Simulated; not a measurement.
One crystal and one scan (energy over volume and axial ratio) at two levels, PBE (plane waves to 420 eV, PAW, scalar-relativistic) and r2SCAN (plane waves to 500 eV, PAW, scalar-relativistic), each from its own relaxed cell and on its own mesh. The cell shown is that of PBE.

KNbO3 (cubic perovskite)

```xyz
5
Lattice="4.0266 0.0000 0.0000 0.0000 4.0266 0.0000 0.0000 0.0000 4.0266" Properties=species:S:1:pos:R:3 pbc="T T T"
K      0.0000     0.0000     0.0000
Nb     2.0133     2.0133     2.0133
O      0.0000     2.0133     2.0133
O      2.0133     2.0133     0.0000
O      2.0133     0.0000     2.0133
```

Grid over V/V₀ and (c/a)/(c/a)₀, subscript 0 meaning the relaxed cell; the conventional c axis lies along z; no internal relaxation.

The energy includes the smearing's −TS. KNbO3 is run without spin polarisation. KNbO3 was relaxed with its symmetry unable to fall. The PAW data are the program's earlier set. This is a high-temperature form of KNbO3. Percentages come from the unrounded values. Both scans cover V/V₀ from 0.960 to 1.040 and (c/a)/(c/a)₀ from 0.960 to 1.040.

Results of PBE:

| Property | Result |
|---|---|
| Lattice constant a (Å) | 4.027 |
| Band gap of the relaxed cell, no spin-orbit coupling (eV) | 1.53 |
| Shear modulus C′ = (C11 − C12)/2 (fit, atoms clamped) (GPa) | 153 |

Question: What does r2SCAN give for the same quantities?

Answer: 
```tsv
quantity	r2SCAN	PBE − r2SCAN
Lattice constant a (Å)	3.996	+0.031 (+0.8 %)
Band gap of the relaxed cell, no spin-orbit coupling (eV)	1.95	-0.42 (-21 %)
Shear modulus C′ = (C11 − C12)/2 (fit, atoms clamped) (GPa)	172	-19 (-11 %)
```

PBE gives the higher value for: lattice constant a. PBE gives the lower value for: band gap of the relaxed cell, no spin-orbit coupling; shear modulus C′.

(Under strain, the slope of the energy per volume gives the stress and its curvature an elastic modulus.)
